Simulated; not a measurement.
In r²SCAN (plane waves, PAW), B₂O₃ in the trigonal phase (P3_121; B on 6c, O on 6c, O on 3a) relaxes to a = 4.343 Å, c = 8.389 Å. B has 3 nearest neighbours from 1.36 Å (trigonal planar); O on 6c has 2 nearest neighbours from 1.37 Å (bent); O on 3a has 2 nearest neighbours from 1.36 Å (bent). Its formation energy from the elements is -2.52 eV/atom, with no fitted shifts.

The Kohn–Sham gap is 7.35 eV (indirect). The screened hybrid HSE06 puts the gap at 8.47 eV. The hole mass is 2.1, 3.4, 29 mₑ (principal values).

An equation-of-state fit gives a bulk modulus of 42.5 GPa. The relaxed-ion elastic constants in GPa are C11 = 173, C12 = 45.9, C13 = 11.0, C14 = -13.8, C33 = 58.6, C44 = 47.5. The elastic constants imply a Debye temperature near 697 K. Perturbation theory gives ε∞ = 2.71 (xx = yy), 2.65 (zz). Letting the ions move raises it to ε0 = 4.94 (xx = yy), 4.76 (zz). Born charges are B +2.47, O -1.65 to -1.64 e. The phonon dispersion is stable (no imaginary branch). Without the LO–TO term the highest mode at Γ lies at 1477 cm⁻¹. Bader charges are B +2.45, O -1.64 to -1.63 e.

The first step of the workflow began from a Materials Project structure, measured or hypothetical; the Crystallography Open Database files this formula in space group No. 152, but the cells were not matched. Its standing as an ambient phase is unchecked. Symmetry was held in the r²SCAN relaxation. The references are the lowest solids computed at this level, not always the standard phases (solids in place of the gases).

Potentials: the earlier of the program's two PAW sets. The files were generated under PBE; for other functionals the program regenerates the frozen cores, and for LDA and PBEsol the local potential too.
